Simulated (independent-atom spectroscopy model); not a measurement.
## Ion backscattering of K₃CoF₆

Material: K₃CoF₆, density 3.081 g/cm³ (from a DFT-relaxed cell). Calculated for a thin film: kinematic factor at the mean atomic weight, Rutherford cross section in the laboratory frame with L'Ecuyer screening, area = atoms × cross section. Energy loss, isotope splitting and nuclear resonances are left out, resolution is ideal, and atoms about as light as the ion give no peak.

Conditions: 2 MeV ⁴He ions, scattering angle 160°.

```
energy (keV)  assignment  relative intensity  kinematic factor  cross section (b/sr)
         872           F                42.1            0.4360                 0.102
        1343           K               100.0            0.6713                 0.486
        1536          Co                68.0            0.7681                 0.991
```
